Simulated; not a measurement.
### Question
Each is relaxed and computed with PBE (plane waves, PAW). Which is the only metal?
(A) Si3Ge, P-4m2 (Si on 2g, Si on 1a, Ge on 1c)
(B) SnC, wurtzite
(C) BeSnN2, Pna2_1 (Sn on 4a, Be on 4a, N on 4a, N on 4a)
(D) SnGe, P-6m2 (Sn on 1a, Ge on 1f)

### Answer
D, SnGe, P-6m2 (Sn on 1a, Ge on 1f). SnGe: metal; Si3Ge: gap 0.39 eV (indirect); BeSnN2: gap 1.29 eV (direct); SnC: gap 0.80 eV (direct). Constructed cells (a structure type filled with these elements, in neither database checked): SnGe, P-6m2 (Sn on 1a, Ge on 1f). Typed or built starts, not in the databases checked: Si3Ge, P-4m2 (Si on 2g, Si on 1a, Ge on 1c); BeSnN2, Pna2_1 (Sn on 4a, Be on 4a, N on 4a, N on 4a); SnC, wurtzite. All cells were relaxed under the symmetry of their starts (and spin orders); stability against distortions was not tested throughout. Spin–orbit coupling is left out wherever it is not named.

Potentials: the earlier of the program's two PAW sets.
